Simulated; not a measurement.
## From the elastic tensor of TaRu$_{3}$ at 25 GPa (stress–strain coefficients) to moduli and sound speeds

These are results of an electronic-structure code, DFT PBEsol, scalar-relativistic, plane waves, PAW, not measurements. Plane waves to 420 eV; Γ-centred k mesh 12×12×12; Fermi-Dirac smearing of 0.15 eV. No spin polarisation.

Symmetry: Pm-3m, No. 221, cubic system. The conventional cell has a = 3.767 Å, b = 3.767 Å, c = 3.767 Å, α = 90.00°, β = 90.00°, γ = 90.00°. Ta (site symmetry m-3m) has 12 Ru at 2.66 Å as nearest neighbours. Ru (site symmetry 4/mmm) has 4 Ta at 2.66 Å and 8 Ru at 2.66 Å as nearest neighbours.

In a metal, frequencies and elastic constants depend on the k mesh and the smearing, soft modes and shear constants most. Spin–orbit coupling is left out, which can shift energies with elements as heavy as these. Other phases may be more stable at this pressure.

Relaxed-ion constants (GPa, on the Cartesian axes of the calculation):
```
559.6 334.4 334.4   0.0   0.0   0.0
334.4 559.6 334.4   0.0   0.0   0.0
334.4 334.4 559.6   0.0   0.0   0.0
  0.0   0.0   0.0 242.0   0.0   0.0
  0.0   0.0   0.0   0.0 242.0   0.0
  0.0   0.0   0.0   0.0   0.0 242.0
```

Density 15.039 g/cm³; 4 atoms in 53.46 Å³.

The values that follow are for a polycrystal of randomly turned grains, by Hill's mean where one number stands.

```json
{
  "Bulk modulus, Voigt / Reuss / Hill": "409.5 / 409.5 / 409.5 GPa",
  "Shear modulus, Voigt / Reuss / Hill": "190.3 / 165.8 / 178.0 GPa",
  "Young's modulus": "466 GPa",
  "Poisson ratio": "0.310",
  "Pugh ratio B/G": "2.30",
  "Universal anisotropy index": "0.74",
  "Longitudinal and transverse sound speeds": "6558 and 3441 m/s",
  "Debye temperature from the mean sound speed": "483 K"
}
```

Whether TaRu3 exists in this form wasn't checked.

Cost: 1 run of about 1.6 core-minutes, on Intel Xeon Processor @ 2.70GHz (shared hosts).